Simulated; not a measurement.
Input:

Input:
```yaml
crystal:
  lattice:
    - [2.4012990039, 1.3863906263, 4.5411786161]
    - [-2.4012990039, 1.3863906263, 4.5411786161]
    - [0.0, -2.7727812526, 4.5411786161]
  atoms:
    - { symbol: Mg, position: [0.0, 0.0, 0.0] }
    - { symbol: Pd, position: [0.5, 0.8317684903, 0.1682315097] }
    - { symbol: Pd, position: [0.1682315097, 0.5, 0.8317684903] }
    - { symbol: Pd, position: [0.8317684903, 0.1682315097, 0.5] }
    - { symbol: Pd, position: [0.331952514, 0.331952514, 0.331952514] }
    - { symbol: Pd, position: [0.668047486, 0.668047486, 0.668047486] }
kpoints:
  mp_grid: { grid: [10, 10, 10] }
hamiltonian:
  xc: r2scan
  pseudopotentials: { kind: paw }
scf:
  occupations: { method: gaussian, width: 0.1 }
relax:
  f_tol: 0.01
  max_steps: 60
  cell: { stress_tol: 0.015 }
output: { eigenvalues: true }
```

Output (shortened):

```
Pseudopotential: Mg, paw, valence charge 10
Pseudopotential: Pd, paw, valence charge 18
Functional definition: r2SCAN
Crystal: 6 atoms, lattice volume = 90.709 Å³
Basis set: ecut = 500 eV, 2297 PW (Γ), exchange–correlation on 160×160×160 points (64 copies of the dense FFT grid, shifted against one another)
Bands: 60, of which v1, the nominal top of the filled ones, is band 50 counted from 1 (49 counted from 0)
Symmetry: 6 space group operations
Space group: R32 (ITA 155), of the structure as read, at distance tolerance 4.5e-5 Å
k-points: 116 of 1000 (time reversal used)
SCF 1 converged in 9 iterations: F = -36857.046617 eV  dr2 = 6.15e-8
relax step   1: F+E_penalty+E_count = -36857.04661667 eV  Δ(F+E_penalty+E_count) = +0.000e0 eV  max|allowed force component| = 1.450e-2 eV/Å  Δτ_max = 0.0000 Å  P = +0.042 GPa  Ω = 90.709 Å³  (9 SCF iters, dr2 threshold 1.00e-7 eV, accepted)
Crystal: 6 atoms, lattice volume = 90.752 Å³
SCF 2 converged in 6 iterations: F = -36857.046669 eV  dr2 = 9.90e-8
relax step   2: F+E_penalty+E_count = -36857.04666933 eV  Δ(F+E_penalty+E_count) = -5.266e-5 eV  max|allowed force component| = 3.732e-3 eV/Å  Δτ_max = 0.0017 Å  P = -0.037 GPa  Ω = 90.752 Å³  energy of the carried Pulay correction = -6.411e-5 eV  (6 SCF …
Crystal: 6 atoms, lattice volume = 90.717 Å³
SCF 3 converged in 7 iterations: F = -36857.046726 eV  dr2 = 4.89e-10
relax step   3: F+E_penalty+E_count = -36857.04672588 eV  Δ(F+E_penalty+E_count) = -5.655e-5 eV  max|allowed force component| = 6.313e-4 eV/Å  Δτ_max = 0.0005 Å  P = +0.021 GPa  Ω = 90.717 Å³  energy of the carried Pulay correction = -1.230e-5 eV  (7 SCF …
Crystal: 6 atoms, lattice volume = 90.730 Å³
SCF 4 converged in 6 iterations: F = -36857.046708 eV  dr2 = 1.16e-9
relax step   4: F+E_penalty+E_count = -36857.04670788 eV  Δ(F+E_penalty+E_count) = +1.800e-5 eV  max|allowed force component| = 4.850e-5 eV/Å  Δτ_max = 0.0001 Å  P =  0.000 GPa  Ω = 90.730 Å³  energy of the carried Pulay correction = -3.125e-5 eV  (6 SCF …
Crystal: 6 atoms, lattice volume = 90.730 Å³
SCF 5 converged in 6 iterations: F = -36857.046750 eV  dr2 = 3.67e-12
relax step   5: F+E_penalty+E_count = -36857.04674974 eV  Δ(F+E_penalty+E_count) = -4.186e-5 eV  max|allowed force component| = 5.551e-5 eV/Å  Δτ_max = 0.0000 Å  P = +0.000 GPa  Ω = 90.730 Å³  stress off target by 7.20e-5 GPa  SCF on the basis re-selected at …
SCF converged after 6 iterations
Stability not checked: this state was not tested for a lower state beside it, because too few of the mixer's solves of this state at the end of the SCF gave a …
Free energy (F): -36857.046750 eV
Harris-Foulkes:  -36857.046750 eV  (|F-HF|=0.00e0)
Internal energy: -36857.007129 eV  (E = F + TS)
E sigma→0 (E₀):  -36857.026939 eV
Entropy (-TS):   -0.039621 eV (-6.603 meV/atom)
Fermi energy:    17.201262 eV
--- Per-component energies (eV) ---
  E_band       = -1217.578704
  E_kinetic    = 2657.929253
  E_local      = -10819.540096  (includes V_loc(G=0)·N_el)
  E_nonlocal   = 1184.072955
  E_hartree    = 4330.266649
  E_xc         = -830.048209
  E_vxc        = -1205.365514  (∫ρ·V_xc dr)
  E_paw        = -19158.052799  (= ΣΔE_a)
  E_vpaw       = -1784.418588  (= ΣTr[D̂ρ^β])
  E_aug_tail   = 0.000532  (compensation charges beyond the density's cutoff)
  E_vtau       = 89.209500  (kinetic-family band-sum trace: ∫τ·v_τ [+ j·A + Jᵃ·Aᵃ] dr)
  E_ewald      = -14219.348773
  E_core_change = -2.286641  (= ΣΔE_core)
  E_smearing   = -0.039621  (= −TS)
  E_closure    =  0.000000  (closes the sum)
  Σ components = -36857.046750   (vs F -36857.046750, Δ=0.00e0)
--- Forces (eV/Å), atoms counted from 1 ---
  atom   1  Mg     0.00000000     0.00000000     0.00000000
  atom   2  Pd     0.00001053    -0.00001825     0.00000000
  atom   3  Pd     0.00001053     0.00001825     0.00000000
  atom   4  Pd    -0.00002107     0.00000000     0.00000000
  atom   5  Pd     0.00000000     0.00000000    -0.00005551
  atom   6  Pd     0.00000000     0.00000000     0.00005551
  max |Σ_I F_I| component: 5.32e-17 eV/Å
--- Stress (GPa, compression-positive) ---
       -0.000035       0.000000       0.000000
        0.000000      -0.000035       0.000000
        0.000000       0.000000       0.000072
  P = ⅓ Tr σ = 0.0000 GPa (0.000 kbar)
--- Band table (eV; the first three rows and the last of 116) ---
  k-point 0: bands = ["-69.0705", "-69.0286", "-69.0286", "-68.8366", "-68.8117", "-60.5257", "-34.0670", "-34.0620", "-34.0353", "-34.0353", "-34.0215", "-33.9479", "-33.9479", "-33.8210", "-33.8210", "-33.7812", "-33.7812", "-33.7087", "-33.6637", …
  k-point 1: bands = ["-69.0693", "-69.0293", "-69.0291", "-68.8361", "-68.8122", "-60.5257", "-34.0849", "-34.0721", "-34.0362", "-34.0119", "-33.9992", "-33.9521", "-33.9441", "-33.8310", "-33.8238", "-33.7839", "-33.7768", "-33.7092", "-33.6663", …
  k-point 2: bands = ["-69.0658", "-69.0315", "-69.0303", "-68.8346", "-68.8139", "-60.5257", "-34.1082", "-34.0800", "-34.0270", "-33.9779", "-33.9641", "-33.9569", "-33.9398", "-33.8593", "-33.8318", "-33.7844", "-33.7721", "-33.7098", "-33.6760", …
  k-point 115: bands = ["-69.0686", "-69.0286", "-69.0286", "-68.8386", "-68.8117", "-60.5257", "-34.0430", "-34.0411", "-34.0393", "-34.0393", "-33.9527", "-33.9244", "-33.9244", "-33.8179", "-33.8179", "-33.7948", "-33.7948", "-33.7644", "-33.7246", …
--- Relaxed structure (4 steps of the walk, 4 accepted, 1 SCFs on fresh bases) ---
  F+E_penalty+E_count = -36857.04674974 eV   max|allowed force component| = 5.551e-5 eV/Å   (the final SCF, on the basis selected at the relaxed cell)
  cell:  # Å, volume = 90.7299 Å³
    - [2.4000717295124185, 1.3856820591084054, 4.546855511799147]
    - [-2.4000717295124185, 1.3856820591084054, 4.546855511799147]
    - [0.0, -2.7713641182168107, 4.546855511799147]
  atoms:
    - { symbol: Mg, position: [0.0, 0.0, 0.0] }
    - { symbol: Pd, position: [0.5, 0.8320978092472554, 0.1679021907527446] }
    - { symbol: Pd, position: [0.1679021907527446, 0.5, 0.8320978092472553] }
    - { symbol: Pd, position: [0.8320978092472555, 0.16790219075274454, 0.5] }
    - { symbol: Pd, position: [0.33203336544434875, 0.33203336544434875, 0.33203336544434875] }
    - { symbol: Pd, position: [0.6679666345556514, 0.6679666345556514, 0.6679666345556514] }
```

Cost: about 13 core-minutes (a rough figure) on shared cores.

The first step of the workflow began from a Materials Project structure, measured or hypothetical; the Crystallography Open Database copy checked does not list it. With Mg and Pd taken as one species the cell has the higher symmetry P6_3/mmc, so it may be an ordered model of a mixed-site phase. Whether it is the stable phase at ambient conditions was not checked. The cell was relaxed with r²SCAN under the symmetry of its start; whether a distortion lowers the energy is not shown. No spin polarisation was allowed. Scalar-relativistic: spin–orbit coupling is off unless named, which matters more the heavier the elements.

Potentials: the later of the program's two PAW sets.

The program is a plane-wave DFT code.
